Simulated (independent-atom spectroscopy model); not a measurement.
## Angle-resolved photoemission from 0.96 nm ZnO on InP

Calculated: angle-resolved photoelectron peak ratio of a uniform film on a substrate, with effective attenuation lengths from TPP-2M inelastic mean free paths (nominal band gaps) corrected for elastic scattering by the single-scattering albedo, Dirac-Hartree-Slater cross sections, magic-angle geometry in the dipole approximation. Angles are from the surface normal. Film ZnO (5.18 g/cm³) on InP (4.81 g/cm³), photon energy 1253.6 eV, peaks Zn 2p3/2 (film) and In 3d5/2 (substrate).

Attenuation lengths: 0.566 nm for the film peak in the film, 1.42 nm for the substrate peak in the film and 1.61 nm in the substrate.

The ratio is R = R∞·[1 − exp(−d/(L_f cos θ))]/exp(−d/(L_s cos θ)), with L_f and L_s the first two lengths and R∞ = 0.9432 the ratio of the bulk signals, which holds the third.

| emission angle (°) | film/substrate ratio |
| --- | --- |
| 0 | 1.52 |
| 10 | 1.54 |
| 20 | 1.62 |
| 30 | 1.77 |
| 40 | 2.03 |
| 45 | 2.23 |
| 50 | 2.51 |
| 55 | 2.91 |
